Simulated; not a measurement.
SiO$_{2}$ in space group P4_12_12 (No. 92; Si on 4a, O on 8b) at seven volumes, plane-wave PAW PBE, shape and atoms relaxed at each. One row is withheld.

```csv
V (Å³/atom),P (GPa),gap on the k-mesh (eV)
13.914,1.71,5.65
14.373,?,?
14.832,0.51,5.56
15.291,0.01,5.51
15.749,-0.45,5.47
16.208,-0.83,5.43
16.667,-1.20,5.39
```

Q: Fit the shown pressures and predict the withheld one.

A: P = (3/2)B₀(x^(7/2) − x^(5/2))[1 + (3/4)(B′ − 4)(x − 1)] with x = (V₀/V)^(2/3). Least squares on the six rows gives V₀ = 15.298 Å³/atom, B₀ = 15.8 GPa, B′ = 2.85. At V = 14.373, x = 1.0425 and P = 1.08 GPa. The run itself gave 1.07 GPa.

Q: Do the same for the gap.

A: A parabola in y = ln(V/V₀) gives E_g = 5.51 + (-1.4)y + (0)y² eV; at y = -0.0624 that is 5.60 eV. The run gave 5.61 eV.

Symmetry was held in the PBE relaxation.

Potentials: the later of the program's two PAW sets.
